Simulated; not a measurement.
A starting guess for KCl:

```
CELL_PARAMETERS angstrom
      0.00000     3.14395     3.14395
      3.14395     0.00000     3.14395
      3.14395     3.14395     0.00000
ATOMIC_POSITIONS crystal
  K  0.00000 0.00000 0.00000
  Cl 0.50000 0.50000 0.50000
```

Q: What pressure does DFT-PBEsol with PAW potentials find here?

A: -0.4 GPa.

Q: Cell and atoms are relaxed under the start's symmetry. What changes?

A: The volume shrinks by 2.1 % and the energy changes by -1 meV/atom; space group Fm-3m. Structure at the end of this first relaxation, on a 7×7×7 k-mesh:
```
CELL_PARAMETERS angstrom
      0.00000     3.12140     3.12140
      3.12140     0.00000     3.12140
      3.12140     3.12140     0.00000
ATOMIC_POSITIONS crystal
  K  0.00000 0.00000 0.00000
  Cl 0.50000 0.50000 0.50000
```

Symmetry was held in the PBEsol relaxation.

Potentials: the later of the program's two PAW sets.
